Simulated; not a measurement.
Formation energies in the Se–Sn system, lowest calculated structure of each composition. These are r2SCAN (plane waves to 500 eV, PAW, scalar-relativistic) values and carry that method's errors. Element references, the lowest calculated here: Se (P3₁21), Sn (Fd-3m).

```
phase  x(Sn)  space group  E_f (eV/atom)
-----  -----  -----------  -------------
Se     0.000        P3₁21           0.00
SnSe2  0.333      P4₂/mnm          -0.22
SnSe   0.500         Pnma          -0.45
Sn     1.000        Fd-3m           0.00
```

Question: Construct the convex hull: which compounds lie on it, and how far above it are the others?

Answer: For SnSe2 a lower structure may exist, so the energies are upper bounds and are not judged. On the hull: SnSe. SnSe2 0.09 eV/atom above.

Hull of the energies calculated here, no anion corrections, zero temperature, no zero-point energy; an uncalculated phase could lie lower. Values are rounded to 0.01 eV/atom. Not shown to be the ambient phase of their composition (a lower form may be missing, and a cell relaxed within its start's symmetry can be a saddle point): SnSe2 (P4₂/mnm). Spin-orbit coupling is missing from these energies, which matters for elements this heavy. The compounds carry no spin polarisation.
